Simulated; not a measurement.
**RaH3 (BiF3-type structure)**

Computed with an electronic-structure code (plane waves, PAW, 600 eV cutoff): PBEsol, scalar-relativistic, no spin polarisation, Γ-centred 8×8×8 mesh, 0.05 eV Gaussian smearing; PAW files: the program's generated set soft_2.

```
Ra H
1.0
     0.00000    3.19276    3.19276
     3.19276    0.00000    3.19276
     3.19276    3.19276    0.00000
Ra H
1 3
Direct
  0.00000 0.00000 0.00000
  0.50000 0.50000 0.50000
  0.25000 0.25000 0.25000
  0.75000 0.75000 0.75000
```

The cell came from substitution into a structure type; no database entry of this phase was matched, which doesn't show that none exists.

At this volume the pressure is -2.9 GPa, so the search was stopped short, and this level's equilibrium lies at a smaller volume.

Path: Γ–X–U | K–Γ–L–W–X, with Γ = (0.000, 0.000, 0.000), X = (0.500, 0.000, 0.500), U = (0.625, 0.250, 0.625), K = (0.375, 0.375, 0.750), L = (0.500, 0.500, 0.500), W = (0.500, 0.250, 0.750) in reciprocal vectors of the calculation's cell.

Bands as a text map, energy in eV from the Fermi level (dashes), each leg drawn with the same width:
```
  4.86 | **                 **    **     * *            
  4.57 |**                    ****  **   ** *     *     
  4.29 |                              ***    *****      
  4.00 |                                                
  3.71 |                                                
  3.43 |                                                
  3.14 |                                                
  2.86 |                                                
  2.57 |                                                
  2.29 |                                                
  2.00 |                                                
  1.71 |**                    ****                      
  1.43 |  *                  *    *                     
  1.14 |                    *      *                    
  0.86 |   *                        *                   
  0.57 |                   *         *****              
  0.29 |*   * ****             **         *          ***
  0.00 |-*---*----****----*--**--*---------*-------**---
 -0.29 |  *           ***   *     *         *    **     
 -0.57 |   *             ***       ******    ****       
 -0.86 |    *                            *** *   *      
 -1.14 |     *      ******                  ********    
 -1.43 |      ********                     *      ******
 -1.71 |     *****        *               *          ***
 -2.00 |                              ****              
 -2.29 |    *              *         *                  
 -2.57 |                            *                   
 -2.86 |   *                       *                    
        Γ      X      UK       Γ       L       W       X
```

(1) By these bands, is it a metal or an insulator, and if it has a gap, where are the band edges on this path?

Answer:

(1) A metal: bands cross the Fermi level.

The calculation's cell holds 23 valence electrons, an odd number. Without magnetic order each band takes two, so one stays part-filled and the crystal must be a metal. A formal count (Ra²⁺, H⁻) falls 1 electron a formula unit short of closing the anions' shells, so the anion bands keep holes, which fits the metal found.

It took about 28 core-seconds on a shared host.

These numbers lack spin–orbit coupling. Spin polarisation wasn't tried.
